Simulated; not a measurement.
InSb (Cmcm), relaxed with r²SCAN (plane waves, PAW): a = 6.050 Å, b = 6.174 Å, c = 18.499 Å, α = β = γ = 90.00°.

- ΔH_f (eV/atom): -0.07
- B₀ by P(V) fit (GPa): 36.0

Question: The same phase is relaxed and computed with PBEsol in the same code. What are the cell and these values now?

Answer: a = 6.0081 Å, b = 6.2560 Å, c = 17.2696 Å, α = 90.00°, β = 90.00°, γ = 90.00°.

- ΔH_f (eV/atom) = -0.02
- B₀ by P(V) fit (GPa) = 40.8

Not the usual ambient phase: InSb, Cmcm (In on 4c, In on 8f, Sb on 4c, Sb on 8f). All cells were relaxed under the symmetry of their starts (and spin orders); stability against distortions was not tested throughout. Spin–orbit coupling is left out wherever it is not named.

Potentials: the later of the program's two PAW sets.

The program is a plane-wave DFT code.

Formation energies count from the lowest solids of the elements computed at the same level, not from gases.
